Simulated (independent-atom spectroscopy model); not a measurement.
# Ba₂LiSi₃: electron backscattering and penetration

Material: Ba₂LiSi₃, density 3.728 g/cm³ (from a DFT-relaxed cell). Monte Carlo simulation with 6000 electron tracks, free-atom Dirac elastic cross sections and the Joy-Luo stopping power; no straggling, secondaries or channelling.

Input settings:

```yaml
task: "sem"
elements: ["Ba", "Li", "Si"]
counts: [2, 1, 3]
density: 3.728   # g/cm^3
beam_energy: [7, 10, 30]   # keV
tilt: 0   # deg
```

Beam tilt 0° from the normal.

| beam (keV) | backscatter coefficient | mean exit energy / beam energy | depth holding 99 % of tracks (nm) | median deposition depth (nm) | radius holding 90 % of exits (nm) |
| --- | --- | --- | --- | --- | --- |
| 7 | 0.34 | 0.71 | 480 | 140 | 250 |
| 10 | 0.35 | 0.71 | 840 | 260 | 450 |
| 30 | 0.37 | 0.72 | 4900 | 1500 | 2800 |

Run: 2.0 s of CPU time on 1 thread of Intel(R) Xeon(R) Processor @ 2.60GHz (shared host), peak memory 0.87 GiB.
